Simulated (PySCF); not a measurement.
A molecule has these computed properties:

```
Quantity                                                                                            Result
----------------------------------------------------------------------------------------------  ----------
orbital gap (PBE/def2-TZVP, PySCF; gas phase, geometry ωB97X-D3(BJ)/def2-SVP)                      3.32 eV
highest occupied level (B3LYP/def2-TZVP, PySCF; gas phase, geometry ωB97X-D3(BJ)/def2-SVP)        -6.49 eV
mean static polarisability (B3LYP/def2-TZVP, PySCF; gas phase, geometry ωB97X-D3(BJ)/def2-SVP)  59.2 bohr³
highest occupied level (PBE/def2-TZVP, PySCF; gas phase, geometry ωB97X-D3(BJ)/def2-SVP)          -5.55 eV
mean static polarisability (PBE/def2-TZVP, PySCF; gas phase, geometry ωB97X-D3(BJ)/def2-SVP)    60.4 bohr³
orbital gap (B3LYP/def2-TZVP, PySCF; gas phase, geometry ωB97X-D3(BJ)/def2-SVP)                    4.98 eV
dipole moment (B3LYP/def2-TZVP, PySCF; gas phase, geometry ωB97X-D3(BJ)/def2-SVP)                   0.47 D
dipole moment (PBE/def2-TZVP, PySCF; gas phase, geometry ωB97X-D3(BJ)/def2-SVP)                     0.33 D
```

**Question.** To which candidate do these values belong?
A) C4H5NO (SMILES C=C1C=NCO1)
B) H6ClNSSi2 (SMILES N[SiH2]S[SiH2]Cl)
C) CH3FO2Si2 (SMILES O=C1O[Si@H](F)[SiH2]1)
D) C2H6BF3O (SMILES COC.FB(F)F)

**Answer.** A, C4H5NO (SMILES C=C1C=NCO1). The others differ: C2H6BF3O (SMILES COC.FB(F)F) has dipole moment 4.99 D (PBE/def2-TZVP, PySCF; gas phase, geometry PBE-D3(BJ)/def2-SVP) and orbital gap 7.65 eV (PBE/def2-TZVP, PySCF; gas phase, geometry PBE-D3(BJ)/def2-SVP); CH3FO2Si2 (SMILES O=C1O[Si@H](F)[SiH2]1) has dipole moment 3.40 D (PBE/def2-TZVP, PySCF; gas phase, geometry PBE0-D3(BJ)/def2-SVP) and orbital gap 3.98 eV (PBE/def2-TZVP, PySCF; gas phase, geometry PBE0-D3(BJ)/def2-SVP); H6ClNSSi2 (SMILES N[SiH2]S[SiH2]Cl) has orbital gap 5.28 eV (PBE/def2-TZVP, PySCF; gas phase, geometry B3LYP-D3(BJ)/def2-SVP) and orbital gap 6.89 eV (B3LYP/def2-TZVP, PySCF; gas phase, geometry B3LYP-D3(BJ)/def2-SVP).
